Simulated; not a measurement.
Input and command of a calculation (plane waves; scalar-relativistic PAW potentials unless the input names others):

```yaml
crystal:
  lattice:
    - [2.9866328214, 0.0, 0.0]
    - [0.0, 2.9866328214, 0.0]
    - [0.0, 0.0, 4.1044620089]
  atoms:
    - { symbol: Ti, position: [0.5, 0.5, 0.5] }
    - { symbol: Hg, position: [0.0, 0.0, 0.0] }
basis:
  ecutwfc: 500
kpoints:
  mp_grid: { grid: [1, 1, 1] }
hamiltonian:
  xc: r2scan
scf:
  occupations: { method: gaussian, width: 0.1 }
  max_iter: 60
output:
  forces: true
  eigenvalues: true
  stress: true
```

```bash
dft run input.yaml --threads 1 --pin off --max-ram 2560MiB --backend cpu --events-out ev --progress --plain --runs-dir out
```

Abridged log:
```
Basis set: ecut = 500 eV, 935 PW (Γ), exchange–correlation on 96×96×120 points (64 copies of the dense FFT grid, shifted against one another)
Bands: 20, of which v1, the nominal top of the filled ones, is band 16 counted from 1 (15 counted from 0)
Symmetry: 16 space group operations
k-points: 1
SCF iter   1: F=—  HF=-16336.630894 eV  |F-HF|=—  |Δ(HF+E_count)|=         —  Δρ=1.24e-1  dr2=5.59e0  dr2_τ=2.27e-1  ethr=1.77e-3  ⟨swp⟩=4.0  Hψ=76  notcnv=0
SCF iter   2: F=—  HF=-16338.357303 eV  |F-HF|=—  |Δ(HF+E_count)|=    1.73e0  Δρ=1.52e-1  dr2=1.24e1  dr2_τ=5.83e-1  ethr=1.77e-3  ⟨swp⟩=3.0  Hψ=48  notcnv=0
SCF iter   3: F=—  HF=-16336.219206 eV  |F-HF|=—  |Δ(HF+E_count)|=    2.14e0  Δρ=5.47e-2  dr2=8.85e-1  dr2_τ=5.79e-2  ethr=1.77e-3  ⟨swp⟩=3.0  Hψ=46  notcnv=0
SCF iter   4: F=—  HF=-16336.392093 eV  |F-HF|=—  |Δ(HF+E_count)|=   1.73e-1  Δρ=7.88e-2  dr2=3.27e0  dr2_τ=1.14e-1  ethr=1.77e-3  ⟨swp⟩=2.0  Hψ=33  notcnv=0  recentre
SCF iter   5: F=—  HF=-16336.394002 eV  |F-HF|=—  |Δ(HF+E_count)|=   1.91e-3  Δρ=4.28e-2  dr2=8.88e-1  dr2_τ=2.25e-2  ethr=1.77e-3  ⟨swp⟩=2.0  Hψ=26  notcnv=0
SCF iter   6: F=—  HF=-16336.318657 eV  |F-HF|=—  |Δ(HF+E_count)|=   7.53e-2  Δρ=1.02e-2  dr2=6.41e-2  dr2_τ=1.76e-3  ethr=1.77e-3  ⟨swp⟩=2.0  Hψ=26  notcnv=0
SCF iter   7: F=—  HF=-16336.321110 eV  |F-HF|=—  |Δ(HF+E_count)|=   2.45e-3  Δρ=1.44e-2  dr2=1.03e-1  dr2_τ=3.25e-3  ethr=2.00e-4  ⟨swp⟩=1.0  Hψ=20  notcnv=0
SCF iter   8: F=—  HF=-16336.320647 eV  |F-HF|=—  |Δ(HF+E_count)|=   4.63e-4  Δρ=1.31e-2  dr2=8.74e-2  dr2_τ=1.28e-3  ethr=2.00e-4  ⟨swp⟩=1.0  Hψ=20  notcnv=0
SCF iter   9: F=—  HF=-16336.317441 eV  |F-HF|=—  |Δ(HF+E_count)|=   3.21e-3  Δρ=4.49e-3  dr2=1.04e-2  dr2_τ=1.23e-4  ethr=2.00e-4  ⟨swp⟩=1.0  Hψ=20  notcnv=0
SCF iter  10: F=—  HF=-16336.317109 eV  |F-HF|=—  |Δ(HF+E_count)|=   3.31e-4  Δρ=7.02e-4  dr2=2.57e-4  dr2_τ=1.44e-5  ethr=3.24e-5  ⟨swp⟩=1.0  Hψ=20  notcnv=0
SCF iter  11: F=—  HF=-16336.317106 eV  |F-HF|=—  |Δ(HF+E_count)|=   3.76e-6  Δρ=3.45e-4  dr2=6.30e-5  dr2_τ=1.04e-6  ethr=8.03e-7  ⟨swp⟩=1.0  Hψ=20  notcnv=0
SCF iter  12: F=—  HF=-16336.317074 eV  |F-HF|=—  |Δ(HF+E_count)|=   3.14e-5  Δρ=2.93e-5  dr2=3.30e-7  dr2_τ=1.04e-8  ethr=1.97e-7  ⟨swp⟩=1.0  Hψ=20  notcnv=0
SCF iter  13: F=—  HF=-16336.317074 eV  |F-HF|=—  |Δ(HF+E_count)|=   2.39e-8  Δρ=1.61e-5  dr2=1.37e-7  dr2_τ=4.21e-9  ethr=3.13e-10  ⟨swp⟩=4.0  Hψ=65  notcnv=0
SCF iter  14: F=-16336.317074 eV  HF=-16336.317074 eV  |F-HF|=1.18e-8  |Δ(HF+E_count)|=   3.03e-9  Δρ=5.84e-6  dr2=1.75e-8  dr2_τ=1.40e-10  ethr=3.13e-10  ⟨swp⟩=3.0  Hψ=52  notcnv=0
SCF 1 converged in 14 iterations: F = -16336.317074 eV  dr2 = 1.75e-8
SCF converged after 14 iterations
Free energy (F): -16336.317074 eV
Harris-Foulkes:  -16336.317074 eV  (|F-HF|=1.18e-8)
Internal energy: -16336.237467 eV  (E = F + TS)
E sigma→0 (E₀):  -16336.277270 eV
Entropy (-TS):   -0.079608 eV (-39.804 meV/atom)
Fermi energy:    17.861761 eV
--- Forces (eV/Å), atoms counted from 1 ---
  atom   1  Ti     0.00000000     0.00000000     0.00000000
  atom   2  Hg     0.00000000     0.00000000     0.00000000
--- Stress (GPa, compression-positive) ---
      -36.973697       0.000000       0.000000
        0.000000     -36.973697       0.000000
        0.000000       0.000000      53.964743
  P = ⅓ Tr σ = -6.6609 GPa (-66.609 kbar)
```

**Question.** What should be changed?

**Answer.** The fault is one k-point for a small cell (kpoints.mp_grid.grid: [18, 18, 14] → [1, 1, 1], the first being the value of the sound run). Setting it back cures it. The run converged all the same, with an energy at zero smearing 2.0 eV/atom below the reference's, pressure -6.66 GPa, largest force 0.000 eV/Å, gap on the mesh 0.12 eV, so convergence alone doesn't show that an input is right. A reference run on usual settings, whose relaxation ended at this geometry, converged, and the end of its own relaxation has pressure 0.00 GPa, largest force 0.000 eV/Å, no gap on the mesh.

Time: 1.2 s on 1 thread of Intel(R) Xeon(R) 6975P-C (Granite Rapids) (shared host), peak memory 0.39 GiB.